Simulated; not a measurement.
(111) slab cut from the bulk of W3N4, 15 Å of vacuum:

```yaml
crystal:
  lattice:
    - [5.96252, 0.00000, 0.00000]
    - [-2.98126, 5.16369, 0.00000]
    - [0.00000, 0.00000, 24.73675]
  atoms:
    - { symbol: W, position: [0.66667, 0.83333, 0.30319] }
    - { symbol: W, position: [0.16667, 0.83333, 0.30319] }
    - { symbol: W, position: [0.16667, 0.33333, 0.30319] }
    - { symbol: N, position: [0.00000, 0.00000, 0.35239] }
    - { symbol: N, position: [0.50000, 0.50000, 0.35239] }
    - { symbol: N, position: [0.50000, 0.00000, 0.35239] }
    - { symbol: N, position: [0.00000, 0.50000, 0.35239] }
    - { symbol: W, position: [0.33333, 0.16667, 0.40160] }
    - { symbol: W, position: [0.83333, 0.16667, 0.40160] }
    - { symbol: W, position: [0.83333, 0.66667, 0.40160] }
    - { symbol: N, position: [0.66667, 0.33333, 0.45080] }
    - { symbol: N, position: [0.16667, 0.83333, 0.45080] }
    - { symbol: N, position: [0.16667, 0.33333, 0.45080] }
    - { symbol: N, position: [0.66667, 0.83333, 0.45080] }
    - { symbol: W, position: [0.00000, 0.50000, 0.50000] }
    - { symbol: W, position: [0.50000, 0.50000, 0.50000] }
    - { symbol: W, position: [0.50000, 0.00000, 0.50000] }
    - { symbol: N, position: [0.33333, 0.66667, 0.54920] }
    - { symbol: N, position: [0.83333, 0.16667, 0.54920] }
    - { symbol: N, position: [0.83333, 0.66667, 0.54920] }
    - { symbol: N, position: [0.33333, 0.16667, 0.54920] }
    - { symbol: W, position: [0.66667, 0.83333, 0.59840] }
    - { symbol: W, position: [0.16667, 0.83333, 0.59840] }
    - { symbol: W, position: [0.16667, 0.33333, 0.59840] }
    - { symbol: N, position: [0.00000, 0.00000, 0.64761] }
    - { symbol: N, position: [0.50000, 0.50000, 0.64761] }
    - { symbol: N, position: [0.50000, 0.00000, 0.64761] }
    - { symbol: N, position: [0.00000, 0.50000, 0.64761] }
    - { symbol: W, position: [0.33333, 0.16667, 0.69681] }
    - { symbol: W, position: [0.83333, 0.16667, 0.69681] }
    - { symbol: W, position: [0.83333, 0.66667, 0.69681] }
```

Theory: DFT PBE, scalar-relativistic, plane waves, PAW. Settings: cutoff 420 eV, Γ-centred mesh 6×6×1 on the computed 31-atom cell, Gaussian smearing of 0.10 eV; no spin polarisation. A dipole correction removes the field between periodic images along c.

This base run converges in 9 iterations with a largest force of 3.117 eV/Å and a work function of 5.14 eV on the top face.

One setting at a time is then changed, some of them on purpose to poor values; changes count from the base run, energies are extrapolated to zero smearing, atoms stay where they are, a change of functional drops any dispersion correction, and risky runs are capped at 50 to 100 iterations. The slab isn't stoichiometric (W15N16).

(1) What does each change do? the slab thinned to 10 atoms (same faces, atoms at the bulk's places); functional LDA; the slab thickened to 38 atoms (same faces, atoms at the bulk's places); no dipole correction, vacuum of 5 Å; vacuum of 5 Å; k mesh 1×6×1; n_extra_bands = 30; functional PBEsol; occupations cold 0.2 eV.

Spin-orbit coupling is left out, which matters for the bands of heavy elements. In some of the runs (vacuum 5) charge leaks into the vacuum, so their work functions can be off.

## Answers

(1)
```tsv
change	outcome	SCF iterations	ΔE (meV/atom)	Δφ top (eV)	largest force (eV/Å)	largest change of a force (eV/Å)
the slab thinned to 10 atoms (same faces, atoms at the bulk's places)	converged	7		-0.09	2.946	
functional LDA	converged	9		+0.25	3.702	1.002
the slab thickened to 38 atoms (same faces, atoms at the bulk's places)	converged	9		-0.04	3.110	
no dipole correction, vacuum of 5 Å	converged	9	-8.0		2.967	0.168
vacuum of 5 Å	converged with warnings	9	-8.0	-1.51	2.967	0.168
k mesh 1×6×1	converged with warnings	11	+41.3	+0.08	3.694	2.064
n_extra_bands = 30	converged	9	0.0	0.00	3.117	0.000
functional PBEsol	converged	9		+0.09	3.442	0.617
occupations cold 0.2 eV	converged	9	-0.2	-0.01	3.142	0.043
```

Cost: 10 runs of about 10 core-minutes in all, on Intel Xeon 6975P-C (Granite Rapids) (shared hosts).